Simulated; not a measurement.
Write an input for a single-point calculation of AcI2 with PBEsol (scalar-relativistic), a cutoff of 600 eV (density cutoff 5 times that), a Γ-centred 4×4×4 mesh and Gaussian smearing of 0.05 eV, without spin polarisation. Forces, stress and eigenvalues are wanted. The structure:
```
CELL_PARAMETERS angstrom
0.0000000000 4.2914370787 4.2914370787
4.2914370787 0.0000000000 4.2914370787
4.2914370787 4.2914370787 0.0000000000
ATOMIC_POSITIONS crystal
Ac 0.0000000000 0.0000000000 0.0000000000
I 0.2500000000 0.2500000000 0.2500000000
I 0.7500000000 0.7500000000 0.7500000000
```

```yaml
crystal:
  lattice:
    - [0.0, 4.2914370787, 4.2914370787]
    - [4.2914370787, 0.0, 4.2914370787]
    - [4.2914370787, 4.2914370787, 0.0]
  atoms:
    - { symbol: Ac, position: [0.0, 0.0, 0.0] }
    - { symbol: I, position: [0.25, 0.25, 0.25] }
    - { symbol: I, position: [0.75, 0.75, 0.75] }
basis:
  ecutwfc: 600
  ecutrho_ratio: 5
kpoints:
  mp_grid: { grid: [4, 4, 4] }
hamiltonian:
  xc: pbesol
scf:
  occupations: { method: gaussian, width: 0.05 }
output:
  forces: true
  stress: true
  eigenvalues: true
```

Launched as:
```sh
dft run input.yaml --threads 4 --pin off --max-ram 4096MiB --backend cpu --events-out ev --progress --plain --runs-dir out
```

Run as written, it has 55 valence electrons, 5209 plane waves at Γ, 48 symmetry operations and 8 irreducible k-points; it took 11 SCF iterations in all. 

The start was a prototype's sites filled with these elements, not a measured cell.

The PBEsol single point behind this (3 atoms in its input) took 4.5 s of wall time on 4 threads (processor not recorded). The program was a development build.
